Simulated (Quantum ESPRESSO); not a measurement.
**Quadrupole interaction in NaPH$_{3}$NO$_{3}$**

```xyz
18
Lattice="5.8063 0.0000 0.0000 -2.9031 5.0284 0.0000 0.0000 0.0000 6.1410" Properties=species:S:1:pos:R:3 pbc="T T T"
Na     0.0000     0.0000     6.1368
Na     0.0000     0.0000     3.0663
H      0.9777     3.2522     4.0683
H      3.4786     2.4728     0.9977
H     -0.4022     4.2489     4.0683
H      1.9255     1.7761     0.9977
H     -0.5754     2.5556     4.0683
H      3.3054     0.7794     0.9977
P      0.0000     3.3522     1.8893
P      2.9031     1.6761     4.9598
N      0.0000     3.3522     3.6955
N      2.9031     1.6761     0.6250
O     -1.3854     3.8876     1.5352
O      1.7468     0.7440     4.6057
O      0.2291     1.8847     1.5352
O      4.2886     1.1407     4.6057
O      1.1564     4.2844     1.5352
O      2.6741     3.1436     4.6057
```
The cell comes from the Materials Project (a computed structure). It is NaPH3NO3 in P6₃; whether this form has been observed was not checked. Stability against distortions was not tested. Forces on the atoms reach 0.14 eV/Å at this level.

Principal values are ordered |Vxx| ≤ |Vyy| ≤ |Vzz|, η = (Vxx − Vyy)/Vzz, and C_Q = eQVzz/h is given by its size. Cores are frozen. Against all-electron runs on small test molecules, this scheme's |Vzz| missed by −3 to +1 % on H, −2 to +6 % on O. P had no test against all-electron runs. The structure is static (0 K, no zero-point motion).

Quadrupole moments taken as inputs (sizes, barn, from the tables of PySCF and pymatgen): ²³Na 0.104, ²H 0.00286, ¹⁴N 0.0204, ¹⁷O 0.0256.

What do the calculations give at each independent site (field gradients by PBE PAW (JTH datasets; density from pw.x of a modified build of Quantum ESPRESSO, gradients reconstructed from it by a script), 30 Ha, k-mesh 5×5×4 through Γ)?


```csv
site,site symmetry,Vzz (a.u.),η_Q,∣C_Q∣ (MHz)
"Na (atoms 1, 2)",3,under 0.02,–,under 0.49 (²³Na)
"H (atoms 3, 4, 5, 6, 7, 8)",1,0.236,0.02,0.16 (²H)
"P (atoms 9, 10)",3,0.714,0.00,–
"N (atoms 11, 12)",3,under 0.02,–,under 0.096 (¹⁴N)
"O (atoms 13, 14, 15, 16, 17, 18)",1,0.838,0.10,5.04 (¹⁷O)
```
